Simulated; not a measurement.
Clean, relaxed (001) surface of Ti2O, space group P-3m1 (No. 164) (top face towards +c; atoms held fixed, by place in the list: 1, 2, 3):

```xyz
6
Lattice="2.9790 0.0000 0.0000 -1.4895 2.5799 0.0000 0.0000 0.0000 24.3634" Properties=species:S:1:pos:R:3 pbc="T T T"
Ti    0.0000    1.7199    8.5000
O     0.0000    0.0000    9.7790
Ti    1.4895    0.8600   11.0581
Ti    0.0000    1.7199   13.3311
O     0.0000    0.0000   14.5635
Ti    1.4895    0.8600   15.8287
```

Level of theory: DFT PBE, scalar-relativistic, plane waves, PAW. Plane waves to 420 eV, a k mesh through Γ of 12×12×1 on the computed 6-atom cell and Gaussian smearing (0.10 eV); no spin polarisation. The cell repeats along c with a dipole correction in the vacuum.

CH is adsorbed on the top face, one adsorbate per 7.7 Å², and relaxed from 3 starting sites (fractions of a and b). The adsorption energy is E(slab + adsorbate) − E(slab) − E(free adsorbate, spin-polarised where open-shell). Heights count from the highest slab atom after relaxation. Δφ is the top face's. Δp counts per cell along +c. Bonded neighbours lie within 1.25 times the sum of covalent radii (1.35 for H) and, on that scale, within 12 % of the closest. With the adsorbate the cell is lengthened along c to keep the vacuum.

```tsv
start	ends at	E_ads (eV)	height (Å)	shortest contact	Δφ (eV)	Δp (e·Å)	whole?
top (Ti) at (0.67, 0.33)	(0.67, 0.33), 1 bonded neighbour (Ti)	-4.70	1.88	C–Ti 1.88 Å	-1.65	+0.070	yes
hollow (Ti-Ti-Ti) at (0.33, 0.67)	(0.33, 0.67), 3 bonded neighbours (Ti)	-6.95	1.00	C–Ti 1.99 Å	-0.81	+0.035	yes
bridge (Ti-Ti) at (0.17, 0.83)	(0.35, 0.65), 3 bonded neighbours (Ti)	-6.95	1.02	C–Ti 1.96 Å	-0.87	+0.037	yes
```

Among the sites tried, the lowest end comes from the bridge (Ti-Ti) at (0.17, 0.83) start; the hollow (Ti-Ti-Ti) at (0.33, 0.67) start ended within 0.02 eV of it, though not always at the same place; other sites may lie lower.

Each end is the local minimum or symmetric point that its start leads to. The slab is only 7.4 Å thick, so the energies aren't converged with thickness.

Spin polarisation was left out, and a magnetic state may lie lower.

Wall times, where recorded: PBE cell relaxation (3 atoms), 66 s on one thread; PBE relaxation (5 runs, 2 to 8 atoms), 31 s to 5.4 min each on 1 to 2 threads. They ran on various AMD EPYC, Arm Neoverse and Intel Xeon processors (where recorded). Launch command of the longest: `dft run input.yaml --threads 2 --pin off --max-ram 5120MiB --backend cpu --events-out ev --progress --plain --runs-dir out`. The times give a sense of scale, and aren't a controlled comparison. Some hosts were shared, so the times are rough. The program was a development build.
